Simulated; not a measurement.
NbN:
```yaml
crystal:
  lattice:
    - [2.96128, 0.00000, 0.00000]
    - [-1.48064, 2.56454, 0.00000]
    - [0.00000, 0.00000, 2.88241]
  atoms:
    - { symbol: Nb, position: [0.66667, 0.33333, 0.50000] }
    - { symbol: N, position: [0.33333, 0.66667, 0.00000] }
```

Relaxed with plane-wave PAW PBE. Indices refer to the conventional cell of P-6m2, a = 2.9613 Å, b = 2.9613 Å, c = 2.8824 Å, α = 90.00°, β = 90.00°, γ = 120.00°.

Task: Simulate the powder diffraction pattern (Ag Kα, λ = 0.560885 Å; lines above 1 %) up to 2θ = 30°.

Result: Simulated powder pattern, Ag Kα, λ = 0.560885 Å (kinematic, ideal powder, no thermal factors, no anomalous dispersion; the 30 strongest lines at most, above 1 %, up to 2θ = 30°):

```json
[
 {"2θ (°)": "11.17", "d (Å)": "2.882", "I/Imax (%)": "32", "hkl": "(0001)"},
 {"2θ (°)": "12.56", "d (Å)": "2.565", "I/Imax (%)": "86", "hkl": "(1 0 -1 0)"},
 {"2θ (°)": "16.83", "d (Å)": "1.916", "I/Imax (%)": "100", "hkl": "(1 0 -1 1)"},
 {"2θ (°)": "21.84", "d (Å)": "1.481", "I/Imax (%)": "25", "hkl": "(1 1 -2 0)"},
 {"2θ (°)": "22.44", "d (Å)": "1.441", "I/Imax (%)": "7.7", "hkl": "(0002)"},
 {"2θ (°)": "24.59", "d (Å)": "1.317", "I/Imax (%)": "23", "hkl": "(1 1 -2 1)"},
 {"2θ (°)": "25.27", "d (Å)": "1.282", "I/Imax (%)": "12", "hkl": "(2 0 -2 0)"},
 {"2θ (°)": "25.80", "d (Å)": "1.256", "I/Imax (%)": "22", "hkl": "(1 0 -1 2)"},
 {"2θ (°)": "27.70", "d (Å)": "1.172", "I/Imax (%)": "21", "hkl": "(2 0 -2 1)"}
]
```

The first step of the workflow began from a Materials Project structure, measured or hypothetical; the Crystallography Open Database files this formula in space group No. 187, but the cells were not matched. It is not the phase usual at ambient conditions (space group No. 225). The PBE relaxation kept the symmetry of its start; its stability against distortions is not shown here. The run is not spin-polarised.

Potentials: the later of the program's two PAW sets.
